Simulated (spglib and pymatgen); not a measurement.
Space group Pm-3m (No. 221); a = b = c = 3.806 Å, α = β = γ = 90.00°

```csv
atom,site,symmetry,x,y,z
W,1a,m-3m,0.0000,0.0000,0.0000
O,3d,4/mm.m,0.0000,0.0000,0.5000
```

Problem. How many optical modes are there at Γ, of which symmetry, and which show in IR and Raman spectra?

Solution. Point group m-3m, 4 atoms in the primitive cell, 12 modes. Γ = 3T1u + T2u. Acoustic: T1u. IR active: 2T1u. Raman active: none. Silent: T2u. (Labels as in phonopy's character tables, standard setting.)

Problem. Which tensor components does the point group allow?

Solution. 
| Property | Result |
|---|---|
| Point group | m-3m |
| Centre of inversion | yes |
| Chiral (Sohncke) group | no |
| Spontaneous polarisation | forbidden |
| Dielectric tensor | 1 independent; non-zero ε11, ε22, ε33 |
| Piezoelectric tensor | all zero |
| Elastic tensor | 3 independent; non-zero C11, C12, C13, C22, C23, C33, C44, C55, C66 |

(Cartesian frame: a along x, b in the xy plane; Voigt indices.)

The structure is the DFT-relaxed one (GGA, GGA+U or r2SCAN) of Materials Project entry mp-19390. Analysis: spglib and pymatgen, 0.01 Å.
